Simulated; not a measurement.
Cu₂Se:
```xyz
3
Lattice="0.0000 2.8693 2.8693 2.8693 0.0000 2.8693 2.8693 2.8693 0.0000" Properties=species:S:1:pos:R:3 pbc="T T T"
Cu     4.3040     4.3040     4.3040
Cu     2.8693     2.8693     2.8693
Se     0.0000     0.0000     0.0000
```

Relaxed with r²SCAN.

### Question
Map the electron localisation function on the plane through (0.750, 0.750, 0.750) spanned by u = [1, 0, 0] and v = [-1, 1, 1] in lattice vectors, from r²SCAN (plane waves, PAW).

### Answer
x is the fraction of u, y of v (the angle between them is 90°; rows are the nearest grid lines); atoms in the plane: Cu at (0.00, 0.00), Cu at (0.50, 0.75), Se at (0.50, 0.25).
```
y \ x   0.000  0.100  0.200  0.250  0.350  0.450  0.550  0.650  0.750  0.800  0.900   1.00
------  -----  -----  -----  -----  -----  -----  -----  -----  -----  -----  -----  -----
1.00    0.931  0.511  0.174  0.151  0.283  0.317  0.317  0.283  0.151  0.174  0.511  0.931
0.931   0.533  0.288  0.195  0.194  0.164  0.120  0.120  0.165  0.195  0.195  0.288  0.533
0.862   0.187  0.179  0.203  0.186  0.166  0.223  0.222  0.166  0.186  0.203  0.179  0.187
0.759   0.137  0.155  0.142  0.137  0.254  0.842  0.839  0.254  0.137  0.142  0.155  0.137
0.690   0.077  0.092  0.115  0.121  0.207  0.521  0.521  0.207  0.121  0.115  0.092  0.077
0.621   0.035  0.048  0.093  0.110  0.137  0.187  0.187  0.137  0.110  0.093  0.048  0.035
0.552   0.016  0.024  0.060  0.086  0.118  0.118  0.118  0.118  0.086  0.060  0.024  0.016
0.448   0.016  0.033  0.151  0.278  0.535  0.650  0.650  0.535  0.278  0.151  0.033  0.016
0.379   0.035  0.087  0.392  0.562  0.727  0.765  0.765  0.727  0.563  0.392  0.087  0.035
0.310   0.077  0.176  0.563  0.685  0.730  0.417  0.418  0.730  0.685  0.563  0.176  0.077
0.241   0.137  0.218  0.613  0.738  0.699  0.172  0.171  0.699  0.738  0.613  0.218  0.137
0.138   0.187  0.144  0.246  0.544  0.793  0.742  0.742  0.793  0.546  0.244  0.144  0.187
0.0690  0.533  0.276  0.133  0.182  0.616  0.716  0.716  0.616  0.182  0.133  0.275  0.533
0.000   0.931  0.511  0.174  0.151  0.283  0.317  0.317  0.283  0.151  0.174  0.511  0.931
```

The density is the valence pseudo-density with augmentation charge, so density and ELF within about 1 Å of a nucleus are not all-electron values.

Space group F-43m. The workflow started from an entry of the Crystallography Open Database (COD). Whether it is the stable phase at ambient conditions was not checked. The r²SCAN relaxation kept the symmetry of its start. At this level the phase is mechanically unstable. No spin polarisation was allowed.

Potentials: the later of the program's two PAW sets.
